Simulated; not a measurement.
Polymorphs of AlRu, each relaxed with the unnamed program at the PBEsol level (PAW):

A: Cmcm
a = 2.948 Å, b = 9.085 Å, c = 4.089 Å, α = β = γ = 90.00°

```tsv
atom	site	symmetry	x	y	z
Al	4c	m2m	0.0000	0.4071	0.2500
Ru	4c	m2m	0.0000	0.1367	0.2500
```

B: CsCl type (Pm-3m)
a = 2.9762 Å, b = 2.9762 Å, c = 2.9762 Å, α = 90.00°, β = 90.00°, γ = 90.00°

| atom | site | symmetry | x | y | z |
|---|---|---|---|---|---|
| Al | 1a | m-3m | 0.0000 | 0.0000 | 0.0000 |
| Ru | 1b | m-3m | 0.5000 | 0.5000 | 0.5000 |

Question: Put the candidates in order of energy per atom at 0 K, lowest first, for PBEsol.

Answer: B (+0 meV/atom), A (+224 meV/atom)

Typed or built starts, not in the databases checked: A. All cells were relaxed under the symmetry of their starts (and spin orders); stability against distortions was not tested throughout. Rows with no word on spin ran without spin polarisation. Scalar-relativistic: spin–orbit coupling is off unless named, which matters more the heavier the elements.

Energies hold the estimated change up to a 700 eV cutoff; steps of a few meV lie near the error of the meshes.

Potentials: the earlier of the program's two PAW sets. The files were generated under PBE; for other functionals the program regenerates the frozen cores, and for LDA and PBEsol the local potential too.
